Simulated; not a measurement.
GeO₂:
```xyz
6
Lattice="4.4086 0.0000 0.0000 0.0000 4.4086 0.0000 0.0000 0.0000 2.8621" Properties=species:S:1:pos:R:3 pbc="T T T"
Ge     0.0000     0.0000     0.0000
Ge     2.2043     2.2043     1.4311
O      1.3507     1.3507     0.0000
O      0.8536     3.5550     1.4311
O      3.0579     3.0579     0.0000
O      3.5550     0.8536     1.4311
```

Relaxed with HSE06. Special points in fractions of this cell's reciprocal vectors: Γ (0.000, 0.000, 0.000); X (0.000, 0.500, 0.000); M (0.500, 0.500, 0.000); Z (0.000, 0.000, 0.500); R (0.000, 0.500, 0.500); A (0.500, 0.500, 0.500).

Problem. List the band energies nearest the valence-band maximum at these points for HSE06 (plane waves, PAW).

Solution. In eV from the valence-band maximum; about four levels below and three above (degenerate sets whole), none deeper than 8.9 eV; points with the same levels are listed once.

```tsv
k	below	above
Γ	-1.80 -1.80 -0.75 -0.75 0.00	3.82 8.06 9.12 9.12
X	-1.58 -1.58 -0.81 -0.81	7.04 7.04 9.87 9.87
M	-1.91 -1.91 -1.63 -1.63	7.15 7.15 10.65 10.65
Z	-2.45 -2.45 -2.04 -2.04	8.49 8.49 13.59 13.59
R	-1.49 -1.49 -1.22 -1.22	8.70 8.70 10.64 10.64
A	-1.38 -1.38 -1.27 -1.27	6.79 6.79 12.03 12.03
```

Space group P4_2/mnm (rutile). Symmetry was held in the HSE06 relaxation. The hybrid was solved on a coarse mesh, the path and, where they were found, the r²SCAN edge points; its band edges are the extreme levels among these. Spin–orbit coupling is left out wherever it is not named.

Potentials: the later of the program's two PAW sets.
